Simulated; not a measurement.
Values for one crystal, relaxed and computed with r²SCAN (plane waves, PAW); other levels are named.

| Property | Result |
|---|---|
| Volume per atom | 12.98 Å³ |
| Electronic character | metallic (no gap) |
| Formation energy from the elements (no fitted shifts) | -0.069 eV/atom |
| Density of states at the Fermi level | 0.65 states/eV per atom (mean over ±0.08 eV) |

Question: Which of these materials gives this?
A. YbAg, CsCl type
B. Pb2Au, I4/mcm (Au on 4a, Pb on 8h)
C. NbCo2, cubic Laves (MgCu2 type)
D. CoSn, P6/mmm (Co on 3f, Sn on 1a, Sn on 2d)

Answer: C, NbCo2, cubic Laves (MgCu2 type)

Space group Fd-3m (cubic Laves (MgCu2 type)). The workflow started from an entry of the Crystallography Open Database (COD). Its standing as an ambient phase is unchecked. The cell was relaxed with r²SCAN under the symmetry of its start; whether a distortion lowers the energy is not shown. The final state is ferromagnetic, the only order run, not a proven ground state. Other orbital occupations within this spin state were not tried. The references are the lowest solids computed at this level, not always the standard phases. Spin–orbit coupling is left out wherever it is not named.

Potentials: the later of the program's two PAW sets.
